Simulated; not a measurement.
**MnSiO: competing structures**

Computed with an electronic-structure code, DFT PBE, scalar-relativistic, plane waves, PAW. Settings: cutoff 420 eV, Γ-centred meshes spaced at most about 0.3 Å⁻¹, and about 0.25 Å⁻¹ or finer for metals (2π included), Gaussian smearing. Spin is collinear in cells that carry moments; the others ran without spin or lost their moments.

Formation energies are uncorrected and refer to the elements' standard structures at the same level (O₂ as a molecule).

Temperature and zero-point effects are left out. Larger cells and other orderings weren't all tried, so the list isn't exhaustive. No Hubbard U is applied to the 3d shell of Mn. The magnetic state reached may not be the lowest.

Invented guesses were relaxed alike, and ends that match in structure, energy and magnetic state were merged. ΔE counts from the first row. Coordination counts O atoms around Mn and Si (those within 1.25 times the shortest such distance or 1.15 times the sum of covalent radii).

```json
{"#": "1", "reached from": "random cell", "type and space group": "P6_3mc (No. 186)", "atoms": "6", "Å³/atom": "11.8", "coordination": "Mn 3, Si 1", "ΔE (meV/atom)": "0", "gap on mesh (eV)": "0.00", "moments": "parallel, 2.8 μB"}
{"#": "2", "reached from": "random cell", "type and space group": "Pmmn (No. 59)", "atoms": "6", "Å³/atom": "11.8", "coordination": "Mn 2, Si 1", "ΔE (meV/atom)": "56", "gap on mesh (eV)": "0.00", "moments": "parallel, 2.4 μB"}
{"#": "3", "reached from": "random cell", "type and space group": "P4mm (No. 99)", "atoms": "3", "Å³/atom": "11.2", "coordination": "Mn 4, Si 1", "ΔE (meV/atom)": "79", "gap on mesh (eV)": "0.00", "moments": "parallel, 2.7 μB"}
{"#": "4", "reached from": "random cell", "type and space group": "P6_3mc (No. 186)", "atoms": "6", "Å³/atom": "10.8", "coordination": "Mn 3, Si 1", "ΔE (meV/atom)": "161", "gap on mesh (eV)": "0.00", "moments": "none"}
```

The lowest: Space group P6_3mc (No. 186), hexagonal, a = 3.005 Å, c = 9.086 Å. Mn is surrounded by 3 O at 2.16 Å and 3 Si at 2.36 Å; around Si lie 1 O at 1.66 Å and 3 Mn at 2.36 Å; O has 1 Si at 1.66 Å and 3 Mn at 2.16 Å. Its energy over the elements is −0.93 eV/atom. It lies below the elements, which doesn't yet make it stable against other compounds or structures. An observed structure of this formula, if there is one, may be missing.

```yaml
crystal:
  lattice:
    - [3.00476, 0.00000, 0.00000]
    - [-1.50238, 2.60220, 0.00000]
    - [0.00000, 0.00000, 9.08642]
  atoms:
    - { symbol: Mn, position: [0.00000, 0.00000, 0.98628] }
    - { symbol: Mn, position: [0.00000, 0.00000, 0.48628] }
    - { symbol: Si, position: [0.33333, 0.66667, 0.16237] }
    - { symbol: Si, position: [0.66667, 0.33333, 0.66237] }
    - { symbol: O, position: [0.33333, 0.66667, 0.34539] }
    - { symbol: O, position: [0.66667, 0.33333, 0.84539] }
```

The second: Space group Pmmn (No. 59), orthorhombic, a = 2.774 Å, b = 5.133 Å, c = 4.982 Å. Around Mn lie 2 O at 2.06 Å, 2 Si at 2.30 Å and 2 Si at 2.67 Å; Si is surrounded by 1 O at 1.63 Å, 2 Mn at 2.30 Å and 2 Mn at 2.67 Å; O is surrounded by 1 Si at 1.63 Å and 2 Mn at 2.06 Å. Counting O atoms around Mn and Si, the first has Mn 3, Si 1 and the second has Mn 2, Si 1. Cells relaxed within their symmetry can be saddle points.

```yaml
crystal:
  lattice:
    - [2.77359, 0.00000, 0.00000]
    - [0.00000, 5.13297, 0.00000]
    - [0.00000, 0.00000, 4.98202]
  atoms:
    - { symbol: Mn, position: [0.00000, 0.00000, 0.11032] }
    - { symbol: Mn, position: [0.50000, 0.50000, 0.88968] }
    - { symbol: Si, position: [0.50000, 0.00000, 0.74306] }
    - { symbol: Si, position: [0.00000, 0.50000, 0.25694] }
    - { symbol: O, position: [0.50000, 0.00000, 0.41604] }
    - { symbol: O, position: [0.00000, 0.50000, 0.58396] }
```

Some candidate types were left out of the draw beforehand, so a known form may be missing.
